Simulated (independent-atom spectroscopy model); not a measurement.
Simulated: refractive index n = 1 − δ + i β from Henke atomic scattering factors, independent atoms; the tables cover 30 eV to 30 keV.

The intended calculation: VAg₂AsO₆, density 5.259 g/cm³, photon energy 6930.3 eV.

Question: The run returned δ = 2.052e-06 and β = 1.604e-07. What was wrong with the input?

Answer: The density was typed ten times too small, and δ and β scale with it. The sound input gives δ = 2.052e-05 and β = 1.604e-06. The typed input was:

```yaml
formula: VAg2AsO6
density: 0.5259   # g/cm3
photon_energy: 6930.3   # eV
```
